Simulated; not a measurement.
In5AgSe8 in space group P-42m (No. 111; Pearson symbol tP14) under volume change, r²SCAN in a plane-wave PAW code, shape and atoms relaxed at each volume.

```
V (Å³/atom)  E − E(relaxed) (meV/atom)  P (GPa)  gap on the k-mesh (eV)
-----------  -------------------------  -------  ----------------------
26.483                            26.7     3.66                    0.74
27.356                            11.0     2.18                    0.71
28.229                             2.6     0.98                    0.69
29.102                             0.0     0.00                    0.67
29.975                             2.2    -0.78                    0.66
30.848                             8.3    -1.41                    0.64
31.721                            17.6    -1.98                    0.63
```

### Question
What does a third-order Birch–Murnaghan fit give for V₀, B₀ and B′?

### Answer
V₀ = 29.11 Å³/atom, B₀ = 29.3 GPa, B′ = 5.8.

### Question
How does the gap respond to pressure near equilibrium?

### Answer
dE_g/d ln V ≈ -0.6 eV, so dE_g/dP = −(dE_g/d ln V)/B₀ ≈ 20 meV/GPa (for the gap sampled on this mesh).

The workflow started from a Materials Project entry (that database holds measured and hypothetical structures alike); the Crystallography Open Database files this formula in space group No. 111, but the cells were not matched. Whether it is the stable phase at ambient conditions was not checked. The cell was relaxed with r²SCAN under the symmetry of its start; whether a distortion lowers the energy is not shown. The run is not spin-polarised. Scalar-relativistic: spin–orbit coupling is off unless named, which matters more the heavier the elements.

Potentials: the later of the program's two PAW sets.
